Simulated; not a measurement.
SrN (zinc blende, F-43m) under volume change, DFT-PBEsol with PAW potentials, scaled uniformly.

```tsv
V (Å³/atom)	E − E(relaxed) (meV/atom)	P (GPa)
20.738	34.6	5.85
21.422	14.5	3.59
22.106	3.4	1.66
22.789	0.0	0.00
23.473	3.2	-1.44
24.157	12.0	-2.67
24.840	25.7	-3.74
```

What does a third-order Birch–Murnaghan fit give for V₀, B₀ and B′?

V₀ = 22.79 Å³/atom, B₀ = 51.4 GPa, B′ = 4.0.

The start of the workflow was typed in or built on a structure type; neither database checked (COD, Materials Project) lists it. Its standing as an ambient phase is unchecked. The cell was relaxed with PBEsol under the symmetry of its start. At this level the phase is mechanically unstable. Its formation energy is positive at this level, so the cell may be metastable or incomplete.

Potentials: the earlier of the program's two PAW sets. The files were generated under PBE; for other functionals the program regenerates the frozen cores, and for LDA and PBEsol the local potential too.
